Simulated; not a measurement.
All numbers are computed, without spin polarisation but where a row says otherwise.

```
Tl Ge Cl
1.0
     3.96499   -3.59348   -0.22131
     3.96499    3.59348   -0.22131
    -0.41566    0.00000    5.33856
Tl Ge Cl
1 1 3
Direct
  0.92747 0.92747 0.08261
  0.48341 0.48341 0.52726
  0.03639 0.52125 0.48993
  0.52118 0.52118 0.97439
  0.52125 0.03639 0.48993
```

The base run's other keys:
```yaml
kpoints:
  mp_grid: { grid: [2, 2, 2] }
hamiltonian:
  xc: hse06
scf:
  occupations: { method: fixed }
  n_extra_bands: 5
```

It takes 17 iterations with 2921 plane waves at 420 eV and 6 k points, and leaves a mean stress of +2.49 GPa. The gap over this mesh is 2.324 eV. It ran on 4 threads of Arm Neoverse N1, on a shared host.

Outcomes, with energy and stress as changes against the base:

| setting | outcome | ΔF (meV/atom) | Δ mean stress (GPa) | gap on the mesh (eV) | iterations | wall time |
| --- | --- | --- | --- | --- | --- | --- |
| PBE hybrid, exx coeff 0.35, omega 0.1 1/Å | converged | – | -0.3 | 3.154 | 18 | 38 s |
| PBE hybrid, exx coeff 1.5, omega 0.2078 1/Å | refused | – | – | – | – | 0.04 s |
| crystal.symmetry.detect: false | converged | 0.0 | 0.0 | 2.324 | 17 | 51 s |

A dash marks a value that wasn't obtained or can't be compared. Stress is positive in compression. The base took 36 s. The base's mesh is coarse for a hybrid, so its own values aren't converged.

- PBE hybrid, exx coeff 0.35, omega 0.1 1/Å. That is 35 % exact exchange, screened with ω = 0.1 1/Å, against HSE06's 25 % screened at 0.208 1/Å. The mean stress moves by -0.3 GPa and the gap on the mesh by +0.830 eV (to 3.154). Totals of different functionals aren't comparable. The program warns that on this mesh the truncation of the exchange isn't bounded, so part of the change can be an error of the mesh.
- PBE hybrid, exx coeff 1.5, omega 0.2078 1/Å. The input is refused before any iteration. Error: invalid value for `hamiltonian.xc.exx.coeff`: must be finite and in (0, 1]; got 1.5

Within 1 meV an atom, 0.1 GPa and 0.005 eV of the base stay: crystal.symmetry.detect: false.

Spin-orbit coupling is left out; in compounds of Pb, Bi, Tl or Hg it can lower a gap by up to about 1 eV, split its edges or invert the bands.

The program warns that its thresholds are loose for a hybrid's stress.

The meshes of the hybrids are coarse, so their gaps aren't converged to the digits shown.
